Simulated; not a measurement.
A starting guess for Os:

```
CELL_PARAMETERS angstrom
      2.74000     0.00000     0.00000
     -1.37000     2.37291     0.00000
      0.00000     0.00000     4.32646
ATOMIC_POSITIONS crystal
  Os 0.33333 0.66667 0.75000
  Os 0.66667 0.33333 0.25000
```

Problem. What pressure does the unnamed program at the PBE+D3(BJ) level (PAW) find here?

Solution. -1.4 GPa.

Problem. Cell and atoms are relaxed under the start's symmetry. What changes?

Solution. The volume shrinks by 0.3 % and the energy changes by 0 meV/atom; space group P6_3/mmc. Structure at the end of this first relaxation, on a 14×14×8 k-mesh:
```
CELL_PARAMETERS angstrom
      2.73756     0.00000     0.00000
     -1.36878     2.37079     0.00000
      0.00000     0.00000     4.31969
ATOMIC_POSITIONS crystal
  Os 0.33333 0.66667 0.75000
  Os 0.66667 0.33333 0.25000
```

The cell was relaxed with PBE+D3(BJ) under the symmetry of its start. No spin polarisation was allowed. The pairwise dispersion correction was not fitted to metals. Spin–orbit coupling is left out wherever it is not named.

Potentials: the earlier of the program's two PAW sets.
